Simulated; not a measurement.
# Structure relaxation, NiSb

The start is a database structure of NiSb (Materials Project). The structure is fully relaxed (lattice and positions, P = 0) with PBEsol (plane waves to 420 eV, PAW, scalar-relativistic). The first steps use a coarse 10×10×7 k-mesh.

The start:
```
CELL_PARAMETERS angstrom
      3.92967     0.00000     0.00000
     -1.96484     3.40319     0.00000
      0.00000     0.00000     5.11619
ATOMIC_POSITIONS crystal
  Ni 0.00000 0.00000 0.00000
  Ni 0.00000 0.00000 0.50000
  Sb 0.33333 0.66667 0.25000
  Sb 0.66667 0.33333 0.75000
```
Spin-polarised start, with parallel moments on Ni.

Problem. By how much does the energy per atom fall from start to end?

Solution. Under 0.01 eV/atom.

Problem. How does the volume per atom move from start to end?

Solution. -1.6 %, from 17.11 to 16.84 Å³/atom.

Problem. How do the shortest distances between atoms change?

Solution. The closest pairs of elements (up to four, under 3.6 Å), start → end: Ni–Ni 2.56 → 2.53 Å; Ni–Sb 2.60 → 2.59 Å; Sb–Sb 3.42 → 3.40 Å.

Problem. Is the relaxed structure metallic? Give its gap.

Solution. Zero (metallic).

Problem. What magnetic moments remain?

Solution. Zero (the starting moments vanished).

Problem. What does it relax into? Give the structure.

Solution. 
Space group P6₃/mmc (No. 194); a = 3.9171 Å, b = 3.9171 Å, c = 5.0689 Å, α = 90.00°, β = 90.00°, γ = 120.00°

| atom | site | symmetry | x | y | z |
|---|---|---|---|---|---|
| Ni | 2a | -3m. | 0.0000 | 0.0000 | 0.0000 |
| Sb | 2c | -6m2 | 0.3333 | 0.6667 | 0.2500 |

The space group stays P6₃/mmc (No. 194) (the run could not lower it); the end is NiAs type, with 4 atoms in the primitive cell. Final values are on a 14×14×9 k-mesh of the relaxed cell. No spin polarisation in the result: the starting moments vanished. A magnetic state may lie lower.

The run could not lose the symmetry of its start; a randomly shaken copy of 4 atoms returns to this structure.

All atoms sit on sites fixed by symmetry, so only the cell could relax.
